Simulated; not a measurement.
Given:

BAs:
```
BAs
1.0
    0.00000     2.36615     2.36615
    2.36615     0.00000     2.36615
    2.36615     2.36615     0.00000
As B
1 1
Direct
  0.75000   0.75000   0.75000
  0.00000   0.00000   0.00000
```

This is the LDA-relaxed structure.

### Question
All from plane-wave PAW LDA, unless another level is named. Estimate the electronic dielectric constant ε∞ (DFPT).

### Answer
9.66.

### Question
And the largest static χ(2) component?

### Answer
32 pm/V.

### Question
And the Born charges (a third of the trace)?

### Answer
As +0.54, B -0.54 e.

### Question
What about the static dielectric constant ε0 (ions relaxed, cell fixed)?

### Answer
9.78.

Space group F-43m (zinc blende). Symmetry was held in the LDA relaxation; phonons on a q-mesh show no instability. Scalar-relativistic: spin–orbit coupling is off unless named, which matters more the heavier the elements.

Potentials: the later of the program's two PAW sets.
